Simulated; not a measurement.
Problem. SrBi₃ (Cu3Au type, space group No. 221) is relaxed with r²SCAN in a plane-wave PAW code. What lattice parameters of the conventional cell result?

Solution. a = 5.055 Å.

Space group Pm-3m (Cu3Au type). The workflow started from a Materials Project entry (that database holds measured and hypothetical structures alike); the Crystallography Open Database copy checked does not list it. With Sr and Bi taken as one species the cell has the higher symmetry Fm-3m, so it may be an ordered model of a mixed-site phase. Whether it is the stable phase at ambient conditions was not checked. The cell was relaxed with r²SCAN under the symmetry of its start; whether a distortion lowers the energy is not shown. Scalar-relativistic: spin–orbit coupling is off unless named, which matters more the heavier the elements.

Potentials: the later of the program's two PAW sets.
